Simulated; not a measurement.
A geometry of RbAlF4 away from equilibrium: step 8 of the relaxation of a generated cell, RbAlF4 placed in the AFLOW prototype A4BC_tI24_141_h_b_a (as in ZrSiO4). These are PBE (plane waves to 420 eV, PAW, scalar-relativistic) values and carry that method's errors. Γ-centred k-mesh 4×4×4 on the run's cell (coarser than for final values), Fermi–Dirac smearing 0.05 eV.

```xyz
12
Lattice="-3.8697 3.8697 3.5374 3.8697 -3.8697 3.5374 3.8697 3.8697 -3.5374" Properties=species:S:1:pos:R:3:forces:R:3 pbc="T T T" free_energy=-14093.659 pressure_GPa=4.9
F      3.8697     2.5206    -1.0059    0.0000    0.0003    0.0008
F      3.8697     1.3491     2.7746    0.0000   -0.0003   -0.0008
F      3.8697    -1.3491     2.7746    0.0000    0.0003   -0.0008
F      0.0000     1.3491     2.5315    0.0000   -0.0003    0.0008
F      1.3491     0.0000     4.5432   -0.0003    0.0000   -0.0008
F      5.2188     0.0000     0.7628   -0.0003    0.0000    0.0008
F      2.5206     0.0000     0.7628    0.0003    0.0000    0.0008
F      2.5206     3.8697     1.0059    0.0003    0.0000   -0.0008
Al     0.0000     0.0000     3.5374    0.0000    0.0000    0.0000
Al     3.8697     0.0000     1.7687    0.0000    0.0000    0.0000
Rb     0.0000     3.8697     1.7687    0.0000    0.0000    0.0000
Rb     0.0000     0.0000     0.0000    0.0000    0.0000    0.0000
```

Positions in Å, forces in eV/Å, free energy of the cell in eV (comparable only within this code, potentials and settings). Largest force: all forces are below 0.005 eV/Å; the geometry lies 0.04 eV/atom above the end of its relaxation.

No spin polarisation in the result.

The run could not lose the symmetry of its start, so the end can be a saddle point.

The end of the path is a generated cell of RbAlF4: the first start was made by placing the elements on the sites of a structure type, and the end was not matched to a known phase here, so it may be hypothetical.
